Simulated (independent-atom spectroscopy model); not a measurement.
# Angle-resolved photoemission from 1.9 nm ZnSe on Si

Model calculation of the angle-resolved photoelectron peak ratio of a uniform film on a substrate, with effective attenuation lengths from TPP-2M inelastic mean free paths (nominal band gaps) corrected for elastic scattering by the single-scattering albedo, Dirac-Hartree-Slater cross sections, magic-angle geometry in the dipole approximation. Angles are from the surface normal. Film ZnSe (5.15 g/cm³) on Si (2.33 g/cm³), photon energy 1486.7 eV, peaks Zn 2p3/2 (film) and Si 2s (substrate).

Attenuation lengths: 0.885 nm for the film peak in the film, 2.08 nm for the substrate peak in the film and 2.75 nm in the substrate.

The ratio is R = R∞·[1 − exp(−d/(L_f cos θ))]/exp(−d/(L_s cos θ)), with L_f and L_s the first two lengths and R∞ = 2.741 the ratio of the bulk signals, which holds the third.

```
emission angle (°)  film/substrate ratio
                 0                  6.04
                10                  6.15
                20                  6.52
                30                  7.22
                40                  8.50
                45                  9.51
                50                  11.0
                55                  13.2
```
